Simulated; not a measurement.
CuCl (zinc blende)

```
CuCl
1.0
    1.87042     1.07988     3.05385
   -1.87042     1.07988     3.05385
    0.00000    -2.15977     3.05385
Cu Cl
1 1
Direct
  0.00855   0.00855   0.00855
  0.75846   0.75846   0.75846
```

Equation-of-state scan: isotropic scaling of the cell above, V₀ being its volume. The atoms relax within the cell's symmetry.

The numbers are results of PBEsol (plane waves to 420 eV, PAW, scalar-relativistic), not measurements. k mesh 11×11×11 (Γ-centred), Fermi-Dirac smearing 0.05 eV. Energies are smeared free energies. CuCl is run without spin polarisation. CuCl was relaxed with its symmetry unable to fall. The relaxation of CuCl began in R3m and ended in this group. The zero of ΔE is the relaxed starting cell.

Q: Predict the ΔE (kJ/mol of atoms) at V/V₀ = 0.900, 0.950, 0.967, 0.983, 1.017, 1.033, 1.083, 1.100.

A: 
```tsv
V/V₀	ΔE (kJ/mol of atoms)
0.900	4.33
0.950	0.97
0.967	0.42
0.983	0.10
1.017	0.09
1.033	0.36
1.083	2.06
1.100	2.88
```

(Under strain, the slope of the energy per volume gives the stress and its curvature an elastic modulus.)
